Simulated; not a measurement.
Starting cell, CsICl$_{2}$ (space group R-3m):

```
CELL_PARAMETERS angstrom
      6.01180     3.47092     8.01199
      0.00000     3.47092     8.01199
      3.00590    -1.73546     8.01199
ATOMIC_POSITIONS crystal
  Cs 0.00000 0.00000 0.00000
  Cs 0.50000 0.00000 0.00000
  I  0.75000 0.50000 0.50000
  I  0.25000 0.50000 0.50000
  Cl 0.64494 0.71013 0.71013
  Cl 0.14494 0.71013 0.71013
  Cl 0.85506 0.28987 0.28987
  Cl 0.35506 0.28987 0.28987
```

A phonon eigenvector at T = (0.5, 0.5, 0.5) is frozen into this cell: atom i moves by Q times the vector below, so Q is the largest atomic displacement, in Å. The cell is held. (q is in reciprocal vectors of the primitive cell; the cell shown is doubled to hold the pattern.)

| atom | x | y | z |
|---|---|---|---|
| I3 | 0.000 | 0.000 | 1.000 |
| I4 | 0.000 | 0.000 | -1.000 |
| Cl5 | 0.000 | 0.000 | 0.967 |
| Cl6 | 0.000 | 0.000 | -0.967 |
| Cl7 | 0.000 | 0.000 | 0.967 |
| Cl8 | 0.000 | 0.000 | -0.967 |

Atoms not listed stay in place.

These are LDA (plane waves to 420 eV, PAW, scalar-relativistic) values and carry that method's errors. k mesh 7×7×7 (Γ-centred), Fermi-Dirac smearing 0.05 eV. CsICl2 was relaxed with its symmetry unable to fall. Spin-orbit coupling is left out, though I is heavy.

```json
[
 {"Q (Å)": "-0.100", "−dE/dQ from forces (eV/Å)": "0.665"},
 {"Q (Å)": "-0.083", "−dE/dQ from forces (eV/Å)": "0.557"},
 {"Q (Å)": "-0.067", "−dE/dQ from forces (eV/Å)": "0.447"},
 {"Q (Å)": "-0.050", "−dE/dQ from forces (eV/Å)": "0.336"},
 {"Q (Å)": "-0.033", "−dE/dQ from forces (eV/Å)": "0.224"},
 {"Q (Å)": "-0.017", "−dE/dQ from forces (eV/Å)": "0.112"},
 {"Q (Å)": "0.000", "−dE/dQ from forces (eV/Å)": "0.000"},
 {"Q (Å)": "0.017", "−dE/dQ from forces (eV/Å)": "-0.112"},
 {"Q (Å)": "0.033", "−dE/dQ from forces (eV/Å)": "-0.224"},
 {"Q (Å)": "0.050", "−dE/dQ from forces (eV/Å)": "-0.336"},
 {"Q (Å)": "0.067", "−dE/dQ from forces (eV/Å)": "-0.447"},
 {"Q (Å)": "0.083", "−dE/dQ from forces (eV/Å)": "-0.557"},
 {"Q (Å)": "0.100", "−dE/dQ from forces (eV/Å)": "-0.665"}
]
```

Task: What harmonic wavenumber does the curvature at Q = 0 give?

Result: 69 cm⁻¹. E″ = 6.74 eV/Å², M = Σ mᵢ|uᵢ|² = 386.4 u, ν̃ = 521.5·√(|E″|/M).

(For displaced atoms, the force is minus the slope of the energy, and its curvature is a force constant, which sets phonon frequencies.)
